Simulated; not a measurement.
# Single point on Ni2O

This is model Ni2O built from the ideal β-cristobalite structure and then distorted, one atom being moved towards a neighbour.

All-electron LAPW; functional PBE; scalar relativity, no spin–orbit coupling, cores by Dirac's equation, point nucleus. Coarse mesh: 2×2×2 (half-step shift), σ = 0.15 eV (Fermi–Dirac). In metals such a mesh can move stress, forces and moments by their own size. On this fcc-type cell the shift lowers the mesh's symmetry. No spin polarisation. With Ni in the cell, a run with spin could end lower. Labels count atoms in the order given.

Lattice vectors (Å):
```
-3.9582  0.0936  4.0776
 0.0307  4.2377  4.2018
-3.9753  4.1306  0.0765
```

```json
{"atom": "O1", "x": "0.4214", "y": "0.2030", "z (fractional)": "0.5296"}
{"atom": "O2", "x": "0.7006", "y": "0.4458", "z (fractional)": "0.7620"}
{"atom": "Ni3", "x": "0.5460", "y": "0.3249", "z (fractional)": "0.6494"}
{"atom": "Ni4", "x": "0.0408", "y": "0.3390", "z (fractional)": "0.6521"}
{"atom": "Ni5", "x": "0.5547", "y": "0.8319", "z (fractional)": "0.6355"}
{"atom": "Ni6", "x": "0.5513", "y": "0.3180", "z (fractional)": "0.1580"}
```

(1) What forces and pressure does this calculation give?

Ni2O: forces and stress of a distorted cell

This is model Ni2O built from the CdI2 structure and then distorted.

All-electron LAPW; functional PBE; scalar relativity, no spin–orbit coupling, point nuclei. Occupations are Fermi–Dirac at 0.15 eV on a coarse k-mesh, 3×3×2 (shift 0.0, 0.0, 0.5 mesh steps); the results hold for that mesh. In metals such a mesh can move stress, forces and moments by their own size. Spin-restricted. So it leaves out the moments that atoms of Ni often carry. Labels count atoms in the order given.

```
O Ni
1.0
     2.98276   -0.10744   -0.02418
    -1.58442    2.47070   -0.07555
    -0.03949   -0.16525    4.26398
O Ni
1 2
Direct
  0.46795 0.73448 0.59681
  0.77968 0.39472 0.85363
  0.10556 0.04633 0.35025
```

(2) Give the forces on the atoms and the pressure.

## NiO: forces and stress of a distorted cell

Cell: generated NiO built from a simple cubic array of dimers (box 2.5 bond lengths wide) and then distorted, expanded.

Method as above, mesh 2×2×2 with shift 0.5, 0.5, 0.5. The run is spin-unpolarised. So it leaves out the moments that atoms of Ni often carry.

Lattice in Å, fractional positions:
```yaml
crystal:
  lattice:
    - [4.26041, 0.11331, 0.04869]
    - [0.11331, 4.39011, 0.20852]
    - [0.04869, 0.20852, 4.09121]
  atoms:
    - { symbol: Ni, position: [0.11276, 0.10125, 0.65829] }
    - { symbol: O, position: [0.32405, 0.32742, 0.90188] }
```

| atom | Fx (eV/Å) | Fy (eV/Å) | Fz (eV/Å) |
| --- | --- | --- | --- |
| Ni1 | 1.318 | 1.480 | 1.275 |
| O2 | -1.318 | -1.480 | -1.275 |

Stress (GPa; xx, yy, zz, yz, xz, xy; compression positive): -4.97, -5.90, -6.73, -2.56, -2.16, -2.49.

```json
{
  "Pressure": "-5.87 GPa",
  "Largest force": "2.356 eV/Å"
}
```

Answers

(1) 
```
atom  Fx (eV/Å)  Fy (eV/Å)  Fz (eV/Å)
  O1     -0.769     -0.162     -0.699
  O2      4.510      4.066     -4.264
 Ni3     -0.759      0.910      0.837
 Ni4     -3.451     -3.176      3.533
 Ni5     -0.487     -0.509     -0.385
 Ni6      0.957     -1.130      0.979
```

Stress xx yy zz yz xz xy in GPa, positive in compression: 3.99 4.09 4.29 -5.34 -5.73 3.35.

```yaml
Pressure: 4.12 GPa
Largest_force: 7.420 eV/Å
```

(2) 
```
atom  Fx (eV/Å)  Fy (eV/Å)  Fz (eV/Å)
  O1     -0.220     -0.328      0.166
 Ni2      0.103      0.454      2.178
 Ni3      0.117     -0.125     -2.344
```

Stress tensor (GPa, compression positive):
```
-4.27  2.98 -0.67
 2.98  7.89  8.39
-0.67  8.39  9.23
```

```yaml
Pressure: 4.28 GPa
Largest_force: 2.350 eV/Å
```
